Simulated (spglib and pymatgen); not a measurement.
Simulated powder pattern, Fe Kα, λ = 1.93735 Å (kinematic, ideal powder, no thermal factors, no anomalous dispersion; the 14 strongest lines at most, above 1 %, up to 2θ = 90°):

```
2θ (°)  I/Imax (%)
------  ----------
28.32          7.0
40.48          5.9
50.14          100
58.59           48
66.33          3.2
73.63          2.4
87.57           36
```

Task: Which structure gives this pattern?
A) ZrS2, P-3m1 (No. 164), a = b = 3.6914 Å, c = 6.0411 Å, α = β = 90.00°, γ = 120.00°
B) IrO2, P4₂/mnm (No. 136), a = b = 4.5053 Å, c = 3.1767 Å, α = β = γ = 90.00°
C) ZrSi, Cmcm (No. 63), a = 3.7714 Å, b = 9.9472 Å, c = 3.7568 Å, α = β = γ = 90.00°
D) ZrIr3, Pm-3m (No. 221), a = b = c = 3.9597 Å, α = β = γ = 90.00°

Result: D, ZrIr3, Pm-3m (No. 221), a = b = c = 3.9597 Å, α = β = γ = 90.00°

Other candidates: ZrSi, DFT-relaxed, Materials Project mp-11322; IrO2, DFT-relaxed, Materials Project mp-2723; ZrS2, DFT-relaxed, Materials Project mp-1186.

Coordinates from mp-1438 of the Materials Project (computed, not measured). Analysis: spglib and pymatgen, 0.01 Å.
